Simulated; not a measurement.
MnF₂:
```yaml
crystal:
  lattice:
    - [4.91598, 0.00000, 0.00000]
    - [0.00000, 5.80131, 0.00000]
    - [0.00000, 0.00000, 5.31904]
  atoms:
    - { symbol: Mn, position: [0.50000, 0.83124, 0.75000] }
    - { symbol: Mn, position: [0.50000, 0.16876, 0.25000] }
    - { symbol: Mn, position: [0.00000, 0.66876, 0.25000] }
    - { symbol: Mn, position: [0.00000, 0.33124, 0.75000] }
    - { symbol: F, position: [0.27221, 0.88988, 0.08102] }
    - { symbol: F, position: [0.72779, 0.11012, 0.91898] }
    - { symbol: F, position: [0.22779, 0.61012, 0.58102] }
    - { symbol: F, position: [0.77221, 0.38988, 0.41898] }
    - { symbol: F, position: [0.77221, 0.61012, 0.91898] }
    - { symbol: F, position: [0.22779, 0.38988, 0.08102] }
    - { symbol: F, position: [0.72779, 0.88988, 0.41898] }
    - { symbol: F, position: [0.27221, 0.11012, 0.58102] }
```
The run is spin-polarised; directions of the spins, atom by atom: ↑ ↑ ↓ ↓ 0 0 0 0 0 0 0 0.

Relaxed with PBEsol.

Question: Give the optical modes at the zone centre with their infrared activity from DFPT, PBEsol in a plane-wave PAW code.

Answer: Transverse frequencies, without the LO–TO term; a row sums one degenerate level.

```
ω (cm⁻¹)  degeneracy  IR ((D/Å)²/amu)     activity
--------  ----------  ---------------  -----------
94                 1             1.52           IR
95                 1             0.00  IR-inactive
104                1             0.00  IR-inactive
127                1             3.79           IR
129                1             0.00  IR-inactive
139                1             0.00  IR-inactive
159                1             1.11           IR
160                1             0.00  IR-inactive
162                1             0.00  IR-inactive
165                1             6.60           IR
168                1             0.00  IR-inactive
169                1             0.00  IR-inactive
191                1             0.00  IR-inactive
193                1             0.00  IR-inactive
205                1             8.06           IR
205                1             0.00  IR-inactive
235                1             0.00  IR-inactive
238                1             0.00  IR-inactive
271                1             0.06           IR
272                1             0.00  IR-inactive
273                1             0.00  IR-inactive
281                1             2.19           IR
288                1             0.00  IR-inactive
295                1            17.34           IR
298                1             0.00  IR-inactive
310                1            17.63           IR
349                1            19.20           IR
362                1             0.00  IR-inactive
370                1             0.00  IR-inactive
376                1             0.00  IR-inactive
390                1             1.62           IR
398                1             0.00  IR-inactive
450                1             0.00  IR-inactive
```

Question: How high does the top mode go among those that the LO–TO term moves?

Answer: 475 cm⁻¹ for q along x, 453 cm⁻¹ for q along y, 454 cm⁻¹ for q along z.

Space group Pbcn. The workflow started from a Materials Project entry (that database holds measured and hypothetical structures alike); the Crystallography Open Database copy checked does not list it. COD files the formula under space group No. 136. Whether it is the stable phase at ambient conditions was not checked. The cell was relaxed with PBEsol under the symmetry of its start, as lowered by the spin order; all its optical modes at the zone centre are real, but its stability against distortions with larger repeat cells is not shown here. Spin order of the final state: antiferromagnetic, chosen from 4 collinear starts compared on coarse meshes (ties went to the first, and starts can fall back to one state), not a proven ground state. No Hubbard U is applied.

Potentials: the earlier of the program's two PAW sets. The files were generated under PBE; for other functionals the program regenerates the frozen cores, and for LDA and PBEsol the local potential too.
